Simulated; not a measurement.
An input:

Input:
```yaml
crystal:
  lattice:
    - [6.6859754714, 0.0, 0.0]
    - [0.0, 6.6859754714, 0.0]
    - [0.0, 0.0, 12.1517258543]
  atoms:
    - { symbol: Ti, position: [0.995792499, 0.1492042768, 0.6218602605] }
    - { symbol: Ti, position: [0.3507957232, 0.495792499, 0.8718602605] }
    - { symbol: Ti, position: [0.004207501, 0.8507957232, 0.1218602605] }
    - { symbol: Ti, position: [0.6492042768, 0.504207501, 0.3718602605] }
    - { symbol: Ti, position: [0.495792499, 0.3507957232, 0.1281397395] }
    - { symbol: Ti, position: [0.8507957232, 0.004207501, 0.8781397395] }
    - { symbol: Ti, position: [0.504207501, 0.6492042768, 0.6281397395] }
    - { symbol: Ti, position: [0.1492042768, 0.995792499, 0.3781397395] }
    - { symbol: Ti, position: [0.0029665092, 0.3458829376, 0.217783649] }
    - { symbol: Ti, position: [0.1541170624, 0.5029665092, 0.467783649] }
    - { symbol: Ti, position: [0.9970334908, 0.6541170624, 0.717783649] }
    - { symbol: Ti, position: [0.8458829376, 0.4970334908, 0.967783649] }
    - { symbol: Ti, position: [0.5029665092, 0.1541170624, 0.532216351] }
    - { symbol: Ti, position: [0.6541170624, 0.9970334908, 0.282216351] }
    - { symbol: Ti, position: [0.4970334908, 0.8458829376, 0.032216351] }
    - { symbol: Ti, position: [0.3458829376, 0.0029665092, 0.782216351] }
    - { symbol: Ti, position: [0.1712198124, 0.1712198124, 0.0] }
    - { symbol: Ti, position: [0.3287801876, 0.6712198124, 0.25] }
    - { symbol: Ti, position: [0.8287801876, 0.8287801876, 0.5] }
    - { symbol: Ti, position: [0.6712198124, 0.3287801876, 0.75] }
    - { symbol: Si, position: [0.0454438302, 0.3005367595, 0.8130600152] }
    - { symbol: Si, position: [0.1994632405, 0.5454438302, 0.0630600152] }
    - { symbol: Si, position: [0.9545561698, 0.6994632405, 0.3130600152] }
    - { symbol: Si, position: [0.8005367595, 0.4545561698, 0.5630600152] }
    - { symbol: Si, position: [0.5454438302, 0.1994632405, 0.9369399848] }
    - { symbol: Si, position: [0.6994632405, 0.9545561698, 0.6869399848] }
    - { symbol: Si, position: [0.4545561698, 0.8005367595, 0.4369399848] }
    - { symbol: Si, position: [0.3005367595, 0.0454438302, 0.1869399848] }
    - { symbol: Si, position: [0.2944226283, 0.3574161271, 0.6726440238] }
    - { symbol: Si, position: [0.1425838729, 0.7944226283, 0.9226440238] }
    - { symbol: Si, position: [0.7055773717, 0.6425838729, 0.1726440238] }
    - { symbol: Si, position: [0.8574161271, 0.2055773717, 0.4226440238] }
    - { symbol: Si, position: [0.7944226283, 0.1425838729, 0.0773559762] }
    - { symbol: Si, position: [0.6425838729, 0.7055773717, 0.8273559762] }
    - { symbol: Si, position: [0.2055773717, 0.8574161271, 0.5773559762] }
    - { symbol: Si, position: [0.3574161271, 0.2944226283, 0.3273559762] }
kpoints:
  mp_grid: { grid: [6, 6, 4] }
hamiltonian:
  xc: r2scan
  pseudopotentials: { kind: paw }
scf:
  occupations: { method: gaussian, width: 0.05 }
relax:
  f_tol: 0.01
  max_steps: 60
  cell: { stress_tol: 0.015 }
output: { eigenvalues: true }
```

Task: How many symmetry operations and irreducible k-points will the run report?

Result: 8 operations, 30 of 144 k-points.

Task: With a cutoff of 500 eV, how many plane waves at Γ?

Result: 13765.

It took very roughly 26 core-minutes on shared server cores.

Space group P4_12_12. The workflow started from a Materials Project entry (that database holds measured and hypothetical structures alike); the Crystallography Open Database copy checked does not list it. Its standing as an ambient phase is unchecked. Symmetry was held in the r²SCAN relaxation; its stability against distortions is not shown here. The run is not spin-polarised.

Potentials: the later of the program's two PAW sets.

The program is a plane-wave DFT code.
